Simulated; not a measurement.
An elastic tensor (GPa, Voigt order, standard axes) from DFT-PBEsol with PAW potentials:

```
106  416  416  0.0  0.0  0.0
416  106  416  0.0  0.0  0.0
416  416  106  0.0  0.0  0.0
0.0  0.0  0.0  217  0.0  0.0
0.0  0.0  0.0  0.0  217  0.0
0.0  0.0  0.0  0.0  0.0  217
```

### Question
Which compound is it?
A. IrPt, CsCl type
B. SiMo, CsCl type
C. GaNi, CsCl type
D. TaAs, CsCl type

### Answer
A, IrPt, CsCl type

Space group Pm-3m (CsCl type). The start of the workflow was typed in or built on a structure type; neither database checked (COD, Materials Project) lists it. Its standing as an ambient phase is unchecked. The cell was relaxed with PBEsol under the symmetry of its start. At this level the phase is mechanically unstable. The run is not spin-polarised. Its formation energy is positive at this level. As this level gives no gap, shear constants depend on the k-mesh and smearing (Fermi–Dirac, 0.1 eV here). On the denser mesh and wider smearing of the elastic run this cell carries a stress of 0.3 GPa. Scalar-relativistic: spin–orbit coupling is off unless named, which matters more the heavier the elements.

Potentials: the earlier of the program's two PAW sets. The files were generated under PBE; for other functionals the program regenerates the frozen cores, and for LDA and PBEsol the local potential too.
